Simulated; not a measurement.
CsPbF3:
Space group Pm-3m (No. 221); a = b = c = 4.815 Å, α = β = γ = 90.00°

```json
[
 {"atom": "Cs", "site": "1b", "symmetry": "m-3m", "x": "0.5000", "y": "0.5000", "z": "0.5000"},
 {"atom": "Pb", "site": "1a", "symmetry": "m-3m", "x": "0.0000", "y": "0.0000", "z": "0.0000"},
 {"atom": "F", "site": "3d", "symmetry": "4/mm.m", "x": "0.0000", "y": "0.0000", "z": "0.5000"}
]
```

This is the PBEsol-relaxed structure.

Problem. All from the unnamed program at the PBEsol level (PAW), unless another level is named. Give the Hill bulk and shear moduli.

Solution. 44.5 and 17.4 GPa.

Problem. Give the elastic constants (relaxed ions, GPa).

Solution. C11 = 93.3, C12 = 20.1, C44 = 10.0.

The first step of the workflow began from a Materials Project structure, measured or hypothetical; the Crystallography Open Database files this formula in space group No. 221, but the cells were not matched. Its standing as an ambient phase is unchecked. The PBEsol relaxation kept the symmetry of its start; whether a distortion lowers the energy is not shown. Spin–orbit coupling is left out wherever it is not named.

Potentials: the later of the program's two PAW sets.
